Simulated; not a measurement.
## Mg3S2O and its competing phases

All numbers below come from DFT PBE, scalar-relativistic, plane waves, PAW. Settings: cutoff 420 eV, Γ-centred meshes spaced at most about 0.3 Å⁻¹, and about 0.25 Å⁻¹ or finer for metals (2π included), Gaussian smearing. No spin polarisation.

Formation energies are uncorrected and refer to the elements' standard structures at the same level (O₂ as a molecule).

These are static total energies at zero pressure. The reference form of S is held partly by dispersion forces, which this level lacks.

The competitors are the elements and 13 reference phases of this chemical system (from databases or known types, among them Mg2SO, MgO, MgO2, MgS, MgS2, MgS2O7, MgS3, MgSO4), relaxed at the same level; other known phases may be missing.

The candidate was reached from: MgSc3Ru2 type (P4/mmm).

```cif
data_structure
_symmetry_space_group_name_H-M 'P4/mmm'
_symmetry_Int_Tables_number 123
_cell_length_a 3.1120
_cell_length_b 3.1120
_cell_length_c 9.3031
_cell_angle_alpha 90.000
_cell_angle_beta 90.000
_cell_angle_gamma 90.000
_cell_volume 90.10
loop_
_atom_site_label
_atom_site_type_symbol
_atom_site_symmetry_multiplicity
_atom_site_Wyckoff_symbol
_atom_site_fract_x
_atom_site_fract_y
_atom_site_fract_z
_atom_site_occupancy
Mg1 Mg 1 a 0.00000 0.00000 0.00000 1
Mg2 Mg 2 g 0.00000 0.00000 0.65038 1
S1 S 2 h 0.50000 0.50000 0.82423 1
O1 O 1 d 0.50000 0.50000 0.50000 1
```

**Question.** Into what would it decompose?

**Answer.** Its formation energy is -0.983 eV/atom. The lowest competing mixture at this composition is this:

| phase | space group | source | share of atoms | ΔE_f (eV/atom) |
| --- | --- | --- | --- | --- |
| MgO | Fm-3m (No. 225) | Materials Project | 0.3333 | -2.685 |
| MgS | Fm-3m (No. 225) | textbook type | 0.6667 | -1.444 |

The mixture lies at -1.858 eV/atom, and the candidate lies 0.88 eV/atom above it (0.87 eV/atom from unrounded values). The candidate matches no cell in the subsets of the Crystallography Open Database and the Materials Project at hand. A phase this far over the hull is unlikely to be made.
